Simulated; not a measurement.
InBi in a nearly undistorted rocksalt structure (described in space group C2/m, No. 12; In on 2b, Bi on 2c) at seven volumes, PBE (plane waves, PAW), shape and atoms relaxed at each. One row is withheld.

| V (Å³/atom) | P (GPa) |
|---|---|
| 28.788 | 5.03 |
| 29.737 | 3.06 |
| 30.687 | 1.41 |
| 31.636 | 0.01 |
| 32.585 | -1.13 |
| 33.534 | ? |
| 34.483 | -2.90 |

Problem. Fit the shown pressures and predict the withheld one.

Solution. P = (3/2)B₀(x^(7/2) − x^(5/2))[1 + (3/4)(B′ − 4)(x − 1)] with x = (V₀/V)^(2/3). Least squares on the six rows gives V₀ = 31.653 Å³/atom, B₀ = 41.9 GPa, B′ = 4.97. At V = 33.534, x = 0.9622 and P = -2.10 GPa. The run itself gave -2.10 GPa.

The cell is a constructed one: a structure type filled with these elements; neither database checked (COD, Materials Project) lists it. COD files the formula under space group No. 129, so this cell is another polymorph or a model. Its standing as an ambient phase is unchecked. The cell is close to cubic rocksalt (Fm-3m), so the lower symmetry is probably a remainder of the relaxation, which began from a monoclinic structure type. The cell keeps a stress of up to 0.2 GPa. The PBE relaxation kept the symmetry of its start; of distortions, only those at the zone centre were tested. Spin–orbit coupling is left out wherever it is not named.

Potentials: the later of the program's two PAW sets.
